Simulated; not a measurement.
# Energy against volume for CaCrF6 (space group R-3)

CaCrF₆ (space group R-3)

```xyz
8
Lattice="2.7986 1.6158 4.6859 -2.7986 1.6158 4.6859 0.0000 -3.2315 4.6859" Properties=species:S:1:pos:R:3 pbc="T T T"
Ca     0.0000     0.0000     7.0288
Cr     0.0000     0.0000     0.0000
F     -1.7414    -0.5702     8.3201
F      1.7414     0.5702     5.7376
F      1.3645    -1.2230     8.3201
F     -1.3645     1.2230     5.7376
F     -0.3769    -1.7932     5.7376
F      0.3769     1.7932     8.3201
```

This relaxed cell (volume V₀) is scaled evenly in all directions, its shape held. The atoms relax within the cell's symmetry.

These are PBEsol (plane waves to 420 eV, PAW, scalar-relativistic) values and carry that method's errors. k mesh 10×10×10 (Γ-centred), Fermi-Dirac smearing 0.05 eV. Energies are smeared free energies. Compression counts positive. The relaxing atoms change the space group within the scan (R-3m at V/V₀ = 1.080), so nothing is fitted. At this level CaCrF6 is a half-metal: majority-spin bands cross the Fermi level, while the minority spin has a gap there. CaCrF6 is run spin-polarised and with no Hubbard U. CaCrF6 was relaxed with its symmetry unable to fall. Relaxed CaCrF6 ends ferromagnetic. The relaxation of CaCrF6 began in P-1 and ended in this group. The relaxed cell of CaCrF6 is 12 % larger than its starting cell. Other magnetic orders were not checked, so this need not be the ground state. The zero of ΔE is the relaxed starting cell.

| V (Å³/cell) | ΔE (kJ/mol of atoms) | P (GPa) | moment (μB/cell) |
|---|---|---|---|
| 106.79 | 1.5 | 2.5 | 2.00 |
| 111.88 | 0.7 | 1.6 | 2.00 |
| 116.96 | 0.3 | 0.8 | 2.00 |
| 122.05 | 0.1 | 0.4 | 2.00 |
| 127.13 | 0.0 | 0.0 | 2.00 |
| 132.22 | 0.0 | -0.3 | 2.00 |
| 137.30 | 0.3 | -1.6 | 2.00 |
| 142.39 | 1.3 | -3.4 | 2.00 |
| 147.47 | 2.8 | -4.7 | 2.00 |

What the scan shows:

| Item | Value |
|---|---|
| Pressure at the smallest volume | 2.5 GPa |
| Energy cost of the largest compression | 15 meV/atom |
| Energy cost of the largest expansion | 29 meV/atom |

(A scan under strain: stresses follow from slopes of the energy per volume, elastic moduli from its curvatures.)
